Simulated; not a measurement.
Cs₂KYBr₆ in space group Fm-3m (No. 225; K on 4b, Cs on 8c, Y on 4a, Br on 24e) at seven volumes, the unnamed program at the r²SCAN level (PAW), atoms relaxed at each in a fixed cubic cell. One row is withheld.

```tsv
V (Å³/atom)	P (GPa)
37.093	1.90
38.316	1.14
39.539	?
40.761	0.00
41.984	-0.42
43.207	-0.76
44.430	-1.03
```

Q: Fit the shown pressures and predict the withheld one.

A: Third-order Birch–Murnaghan: P = (3/2)B₀(x^(7/2) − x^(5/2))[1 + (3/4)(B′ − 4)(x − 1)] with x = (V₀/V)^(2/3). Least squares on the six rows gives V₀ = 40.760 Å³/atom, B₀ = 15.38 GPa, B′ = 5.78. At V = 39.539, x = 1.0205 and P = 0.51 GPa. The run itself gave 0.51 GPa.

The first step of the workflow began from a Materials Project structure, measured or hypothetical; the Crystallography Open Database copy checked does not list it. Whether it is the stable phase at ambient conditions was not checked. The r²SCAN relaxation kept the symmetry of its start; its stability against distortions is not shown here. No spin polarisation was allowed. Scalar-relativistic: spin–orbit coupling is off unless named, which matters more the heavier the elements.

Potentials: the later of the program's two PAW sets.
